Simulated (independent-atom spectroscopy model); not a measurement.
**X-ray reflectivity of Pd / Si / GaN**

Model calculation of the specular X-ray reflectivity by Parratt recursion with Névot-Croce roughness and Henke factors; no beam divergence or background; θ is the grazing angle of incidence, not 2θ. Photon energy 10000 eV; layers from the top.

| layer | density (g/cm³) | thickness (nm) | roughness of its top (nm) |
| --- | --- | --- | --- |
| Pd | 10.53 | 5.37 | 0.99 |
| Si | 2.18 | 37.8 | 0.23 |
| GaN | 6.15 | substrate | 0.87 |

```
θ (°)  log₁₀ R
 0.07    -0.01
 0.09    -0.02
 0.11    -0.02
 0.13    -0.03
 0.15    -0.03
 0.17    -0.04
 0.19    -0.19
 0.21    -0.06
 0.23    -0.30
 0.25    -0.07
 0.27    -0.50
 0.29    -0.27
 0.31    -0.27
 0.33    -0.46
 0.35    -0.59
 0.37    -0.50
 0.39    -0.58
 0.41    -0.82
 0.43    -0.89
 0.45    -0.85
 0.47    -0.97
 0.49    -1.24
 0.51    -1.34
 0.53    -1.31
 0.55    -1.46
 0.57    -1.79
 0.59    -1.98
 0.61    -1.93
 0.63    -2.07
 0.65    -2.50
 0.67    -3.00
 0.69    -2.90
 0.71    -2.91
 0.73    -3.17
 0.75    -3.55
 0.77    -4.07
 0.79    -3.59
 0.81    -3.09
 0.83    -2.96
 0.85    -3.09
 0.87    -3.21
 0.89    -3.01
 0.91    -2.87
 0.93    -2.93
 0.95    -3.08
 0.97    -3.08
 0.99    -2.97
 1.01    -2.99
 1.03    -3.13
 1.05    -3.24
 1.07    -3.20
 1.09    -3.19
 1.11    -3.29
 1.13    -3.45
 1.15    -3.50
 1.17    -3.47
 1.19    -3.52
 1.21    -3.66
 1.23    -3.79
 1.25    -3.79
```

The reflectivity stays below one half from 0.33° on. Away from its ends the grid shows 13 minima deeper than 0.02 in log₁₀ R, and log₁₀ R is -3.8 at 1.25°.
